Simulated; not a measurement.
Be:
```xyz
1
Lattice="-1.2463 1.2463 1.2463 1.2463 -1.2463 1.2463 1.2463 1.2463 -1.2463" Properties=species:S:1:pos:R:3 pbc="T T T"
Be     0.0000     0.0000     0.0000
```

Relaxed with plane-wave PAW PBEsol. Indices refer to the conventional cell of Im-3m, a = 2.4927 Å, b = 2.4927 Å, c = 2.4927 Å, α = 90.00°, β = 90.00°, γ = 90.00°.

Simulate the powder diffraction pattern (Mo Kα, λ = 0.71073 Å; lines above 1 %) up to 2θ = 45°.

Simulated powder pattern, Mo Kα, λ = 0.71073 Å (kinematic, ideal powder, no thermal factors, no anomalous dispersion; the 30 strongest lines at most, above 1 %, up to 2θ = 45°):

| 2θ (°) | d (Å) | I/Imax (%) | hkl |
|---|---|---|---|
| 23.26 | 1.763 | 100 | (110) |
| 33.13 | 1.246 | 18 | (200) |
| 40.88 | 1.018 | 38 | (211) |

The first step of the workflow began from a Materials Project structure, measured or hypothetical; the Crystallography Open Database copy checked does not list it. It is not the phase usual at ambient conditions (space group No. 194). The cell was relaxed with PBEsol under the symmetry of its start; whether a distortion lowers the energy is not shown.

Potentials: the later of the program's two PAW sets.
